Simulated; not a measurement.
A plane-wave DFT run (scalar-relativistic PAW potentials unless the input names others): input and command.

```yaml
crystal:
  lattice:
    - [4.13816055, 0.0, 0.0]
    - [0.0, 4.13816055, 0.0]
    - [0.0, 0.0, 4.13816055]
  atoms:
    - { symbol: Nb, position: [0.0, 0.0, 0.0] }
    - { symbol: Cd, position: [0.0, 0.5, 0.5] }
    - { symbol: Cd, position: [0.5, 0.0, 0.5] }
    - { symbol: Cd, position: [0.5, 0.5, 0.0] }
basis:
  ecutwfc: "400 K"
kpoints:
  mp_grid: { grid: [10, 10, 10] }
hamiltonian:
  xc: pbesol
scf:
  occupations: { method: gaussian, width: 0.1 }
  max_iter: 75
output:
  forces: true
  eigenvalues: true
  stress: true
```

```bash
dft run input.yaml --threads 1 --pin off --max-ram 1331MiB --backend cpu --events-out ev --progress --plain --runs-dir out
```

Problem. What will the program do with this input?

Solution. The program refuses it, because of a cutoff in the wrong unit (basis.ecutwfc: 420 → "400 K"). With the sound run's settings it is accepted.

Abridged log:
```
Error: inconsistent input (basis.ecutwfc, kpoints): the smallest per-k basis holds n_pw = 0 plane waves (k-point 1, counted from 0 among those solved) but the deck needs at least 38 band(s) per channel, and no run solves more bands than the smallest per-k basis has plane waves; raise basis.ecutwfc until the smallest per-k basis, which caps the automatic band count, holds at least 38 plane waves
```